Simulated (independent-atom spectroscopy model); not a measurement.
## X-ray reflectivity of ZrO₂ / InP

Calculated: specular X-ray reflectivity by Parratt recursion with Névot-Croce roughness and Henke factors; no beam divergence or background; θ is the grazing angle of incidence, not 2θ. Photon energy 6930.3 eV; layers from the top.

| layer | density (g/cm³) | thickness (nm) | roughness of its top (nm) |
| --- | --- | --- | --- |
| ZrO₂ | 5.18 | 15.4 | 0.57 |
| InP | 4.81 | substrate | 0.92 |

```
θ (°)  log₁₀ R
  0.1    -0.01
 0.15    -0.02
  0.2    -0.03
 0.25    -0.05
  0.3    -0.07
 0.35    -0.19
  0.4    -0.65
 0.45    -1.24
  0.5    -1.57
 0.55    -1.69
  0.6    -1.84
 0.65    -2.08
  0.7    -2.34
 0.75    -2.52
  0.8    -2.60
 0.85    -2.66
  0.9    -2.78
 0.95    -2.95
    1    -3.13
 1.05    -3.26
  1.1    -3.33
 1.15    -3.38
  1.2    -3.46
 1.25    -3.59
  1.3    -3.73
 1.35    -3.86
  1.4    -3.94
 1.45    -3.99
  1.5    -4.05
 1.55    -4.15
  1.6    -4.27
 1.65    -4.39
  1.7    -4.48
 1.75    -4.54
  1.8    -4.61
 1.85    -4.69
  1.9    -4.79
 1.95    -4.90
    2    -4.99
 2.05    -5.07
  2.1    -5.14
 2.15    -5.22
  2.2    -5.30
 2.25    -5.40
  2.3    -5.50
 2.35    -5.59
  2.4    -5.67
 2.45    -5.75
  2.5    -5.83
 2.55    -5.92
```

The reflectivity stays below one half from 0.4° on. Away from its ends the grid shows no minima deeper than 0.02 in log₁₀ R, and log₁₀ R is -5.9 at 2.55°.
